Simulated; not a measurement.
**OsC: computed property card**

OsC:
```cif
data_COs
_chemical_formula_sum 'Os1 C1'
_space_group_name_H-M_alt 'Pm-3m'
_space_group_IT_number 221
_space_group_name_Hall '-P 4 2 3'
_cell_length_a 2.66642
_cell_length_b 2.66642
_cell_length_c 2.66642
_cell_angle_alpha 90.000
_cell_angle_beta 90.000
_cell_angle_gamma 90.000
loop_
_atom_site_label
_atom_site_type_symbol
_atom_site_symmetry_multiplicity
_atom_site_Wyckoff_symbol
_atom_site_fract_x
_atom_site_fract_y
_atom_site_fract_z
_atom_site_occupancy
Os1 Os 1 a 0.00000 0.00000 0.00000 1
C1 C 1 b 0.50000 0.50000 0.50000 1
```

Space group Pm-3m (No. 221), CsCl type; conventional cell a = b = c = 2.666 Å, α = β = γ = 90.00°.

Method: the unnamed program at the PBEsol level (PAW). The cell and atoms are relaxed at this level. Other levels are named where they apply.

**Cell and energy**

| Item | Value |
|---|---|
| Volume per atom | 9.48 Å³ |
| Density | 17.71 g/cm³ |
| Formation energy from the elements (no fitted shifts) | 1.37 eV/atom |

**Electronic structure**

| Item | Value |
|---|---|
| Electronic character | metallic (no gap) |
| Density of states at the Fermi level | 0.50 states/eV per atom (mean over ±0.08 eV) |
| Gap with spin–orbit coupling | none (metallic) |

**Mechanics**

| Property | Value |
|---|---|
| Bulk modulus (Birch–Murnaghan fit) | 421 GPa |
| Pressure derivative B′ | 4.6 |
| Elastic constants (relaxed ions, GPa) | C11 = 992, C12 = 140, C44 = -15.8 |
| Mechanical stability | unstable (C has a negative eigenvalue) |

**Phonons**

| Item | Result |
|---|---|
| Zone-centre stability | unstable, softest mode 260i cm⁻¹ |

A made-up cell: these elements were put on the sites of a structure type; neither database checked (COD, Materials Project) lists it. Whether it is the stable phase at ambient conditions was not checked. The PBEsol relaxation kept the symmetry of its start. The run is not spin-polarised. As this level gives no gap, shear constants depend on the k-mesh and smearing (Fermi–Dirac, 0.1 eV here). As this level gives no gap, phonon frequencies hold no LO–TO term and depend on the k-mesh and smearing (Fermi–Dirac, 0.1 eV here). The references are the lowest solids computed at this level, not always the standard phases. Scalar-relativistic: spin–orbit coupling is off unless named, which matters more the heavier the elements.

Potentials: the earlier of the program's two PAW sets. The files were generated under PBE; for other functionals the program regenerates the frozen cores, and for LDA and PBEsol the local potential too.
